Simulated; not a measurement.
Li:
```yaml
crystal:
  lattice:
    - [1.52789, 0.88213, 7.49914]
    - [-1.52789, 0.88213, 7.49914]
    - [0.00000, -1.76426, 7.49914]
  atoms:
    - { symbol: Li, position: [0.77776, 0.77776, 0.77776] }
    - { symbol: Li, position: [0.22224, 0.22224, 0.22224] }
    - { symbol: Li, position: [0.00000, 0.00000, 0.00000] }
```

Relaxed with PBEsol. Special points in fractions of this cell's reciprocal vectors: Γ (0.000, 0.000, 0.000); T (0.500, 0.500, 0.500); H2 (0.824, 0.176, 0.500); H0 (0.500, -0.176, 0.176); L (0.500, 0.000, 0.000); S0 (0.338, -0.338, 0.000); S2 (0.662, 0.000, 0.338); F (0.500, 0.000, 0.500).

Question: List the band energies nearest the Fermi level at these points for the unnamed program at the PBEsol level (PAW).

Answer: In eV from the Fermi level; about four levels below and three above (degenerate sets whole), none deeper than 8.9 eV; points with the same levels are listed once.

| k | below | above |
|---|---|---|
| Γ | -3.57 -1.61 -1.61 | 5.68 5.68 12.91 12.91 |
| T | -3.07 -3.07 -0.02 | 2.92 10.52 10.52 |
| H2 | – | 1.51 1.83 2.17 |
| L | -0.06 | 0.83 1.05 3.75 |
| S0 | – | 1.51 1.97 2.17 |
| F | – | 0.24 0.32 1.18 |

Space group R-3m (9R (Sm type)). The workflow started from a Materials Project entry (that database holds measured and hypothetical structures alike); the Crystallography Open Database files this formula in space group No. 166, but the cells were not matched. It is not the phase usual at ambient conditions (space group No. 229). Symmetry was held in the PBEsol relaxation; of distortions, only those at the zone centre were tested.

Potentials: the later of the program's two PAW sets.
